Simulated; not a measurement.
SnH:
```
CELL_PARAMETERS angstrom
      4.71749     0.00000     0.00000
     -2.35875     4.08547     0.00000
      0.00000     0.00000    35.00000
ATOMIC_POSITIONS crystal
  Sn 0.33333 0.66667 0.48827
  Sn 0.66667 0.33333 0.51173
  H  0.33333 0.66667 0.43863
  H  0.66667 0.33333 0.56137
```
The layer is periodic in x and y and isolated along z.

Relaxed with PBE.

Task: All from PBE in a plane-wave PAW code, unless another level is named. Give the electron effective mass, in the valley at Γ.

Result: 0.027 mₑ.

Task: Next, the hole effective mass with spin–orbit coupling, in the valley at Γ?

Result: 0.026 mₑ.

Task: Predict the gap with spin–orbit coupling.

Result: 0.22 eV.

Space group P-3m1 (capped honeycomb (chair)-type). The layer was typed in or built on a layer type; whether it exists free-standing was not checked. The cell was relaxed with PBE under the symmetry of its start; whether a distortion lowers the energy is not shown. Scalar-relativistic: spin–orbit coupling is off unless named, which matters more the heavier the elements.

Potentials: the later of the program's two PAW sets.
